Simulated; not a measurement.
Q: Each is relaxed and computed with DFT-r²SCAN with PAW potentials. Which is the only one with a gap?
A) EuZn2Sb2, P-3m1 (Eu on 1a, Zn on 2d, Sb on 2d), ferromagnetic
B) YSnGe, Cmcm (Y on 4c, Sn on 4c, Ge on 4c)
C) ZnCu2SnS4, Pmn2_1 (Pearson symbol oP16)
D) Sc3SnC, anti-perovskite

A: C, ZnCu2SnS4, Pmn2_1 (Pearson symbol oP16). ZnCu2SnS4: gap 0.39 eV (direct); YSnGe: metal; Sc3SnC: metal; EuZn2Sb2: metal in the ferromagnetic order run here (it is a charge-balanced Zintl phase that orders antiferromagnetically when cold, and semilocal functionals can close small gaps, so this doesn't show that the real compound has none). Caveat: open 4f shells can settle in a state that is not the lowest. Spin orders computed, not proven ground states: EuZn2Sb2, P-3m1 (Eu on 1a, Zn on 2d, Sb on 2d) ferromagnetic. Not the usual ambient phase: ZnCu2SnS4, Pmn2_1 (Pearson symbol oP16). Standing as an ambient phase not checked: YSnGe, Cmcm (Y on 4c, Sn on 4c, Ge on 4c); Sc3SnC, anti-perovskite; EuZn2Sb2, P-3m1 (Eu on 1a, Zn on 2d, Sb on 2d). Perhaps ordered models of mixed-site phases: ZnCu2SnS4, Pmn2_1 (Pearson symbol oP16). All cells were relaxed under the symmetry of their starts (and spin orders); stability against distortions was not tested throughout. Rows with no word on spin ran without spin polarisation. No Hubbard U is applied. Scalar-relativistic: spin–orbit coupling is off unless named, which matters more the heavier the elements.

Potentials: the later of the program's two PAW sets.
